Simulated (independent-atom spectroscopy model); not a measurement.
## Electron backscattering and penetration of Ce₂Si₅Ir₃

Material: Ce₂Si₅Ir₃, density 9.698 g/cm³ (from a DFT-relaxed cell). Monte Carlo simulation with 6000 electron tracks, free-atom Dirac elastic cross sections and the Joy-Luo stopping power; no straggling, secondaries or channelling.

Beam tilt 70° from the normal.

| beam (keV) | backscatter coefficient | mean exit energy / beam energy | depth holding 99 % of tracks (nm) | median deposition depth (nm) | radius holding 90 % of exits (nm) |
| --- | --- | --- | --- | --- | --- |
| 5 | 0.62 | 0.81 | 100 | 23 | 62 |
| 20 | 0.66 | 0.85 | 850 | 220 | 480 |
| 25 | 0.67 | 0.85 | 1300 | 320 | 670 |

Run: 1.2 s of CPU time on 1 thread of Intel(R) Xeon(R) Processor @ 2.60GHz (shared host), peak memory 0.87 GiB.
